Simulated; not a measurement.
Values for one crystal, relaxed and computed with DFT-r²SCAN with PAW potentials; other levels are named.

```yaml
volume_per_atom: 14.72 Å³
electronic_character: metallic (no gap)
Pressure derivative B′: 5.0
Formation energy from the elements (no fitted shifts): -0.77 eV/atom
Bulk modulus (Birch–Murnaghan fit): 179 GPa
Density of states at the Fermi level: 0.08 states/eV per atom (mean over ±0.08 eV)
```

Which of these materials gives this?
A. CoMo, L1₀ or tetragonal B2
B. MnPt, L1₀ or tetragonal B2
C. InPt3, Cu3Au type
D. BePt, L1₀ or tetragonal B2

B, MnPt, L1₀ or tetragonal B2

Space group P4/mmm (L1₀ or tetragonal B2). The start of the workflow was typed in or built on a structure type; the Crystallography Open Database files this formula in space group No. 123, but the cells were not matched. Whether it is the stable phase at ambient conditions was not checked. The cell was relaxed with r²SCAN under the symmetry of its start, as lowered by the spin order; its stability against distortions is not shown here. Magnetic state: antiferromagnetic, chosen from 5 collinear starts compared on coarse meshes (ties went to the first, and starts can fall back to one state), not a proven ground state. Other orbital occupations within this spin state were not tried. The references are the lowest solids computed at this level, not always the standard phases. The manganese reference at this level is a Cmcm phase, not α-Mn. Spin–orbit coupling is left out wherever it is not named.

Potentials: the earlier of the program's two PAW sets. The files were generated under PBE; for other functionals the program regenerates the frozen cores, and for LDA and PBEsol the local potential too.
